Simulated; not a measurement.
TiB and its competing phases

Method: DFT PBE, scalar-relativistic, plane waves, PAW. All cells share a 420 eV cutoff and Γ-centred k meshes spaced at most about 0.3 Å⁻¹ (about 0.25 or finer for metals, 2π included). No spin polarisation.

Energies over the elements count from the elements' standard structures at the same level, with no fitted energy shifts.

These are static total energies at zero pressure.

The competitors are the elements and 5 reference phases of this chemical system (from databases or known types: Ti2B, Ti3B, Ti3B4, TiB, TiB2), relaxed at the same level; other known phases may be missing.

The candidate was reached from: random cell.

```cif
data_structure
_symmetry_space_group_name_H-M 'P6/mmm'
_symmetry_Int_Tables_number 191
_cell_length_a 3.0048
_cell_length_b 3.0048
_cell_length_c 5.8923
_cell_angle_alpha 90.000
_cell_angle_beta 90.000
_cell_angle_gamma 120.000
_cell_volume 46.07
loop_
_atom_site_label
_atom_site_type_symbol
_atom_site_symmetry_multiplicity
_atom_site_Wyckoff_symbol
_atom_site_fract_x
_atom_site_fract_y
_atom_site_fract_z
_atom_site_occupancy
Ti1 Ti 2 e 0.00000 0.00000 0.76270 1
B1 B 2 d 0.33333 0.66667 0.50000 1
```

Task: Where does it stand against these competitors?

Result: Not the lowest form: another structure of the same formula lies lower. Its formation energy is -0.688 eV/atom. The lowest competing phase at this composition is this:

```json
{"phase": "TiB", "space group": "Pnma (No. 62)", "source": "COD", "share of atoms": "1.0000", "ΔE_f (eV/atom)": "-0.842"}
```

The candidate lies 154 meV/atom above this phase. The candidate matches no cell in the subsets of the Crystallography Open Database and the Materials Project at hand. It is metastable at best. Whether it is a true minimum wasn't tested by phonons. It holds B–B nets (shortest 1.73 Å).
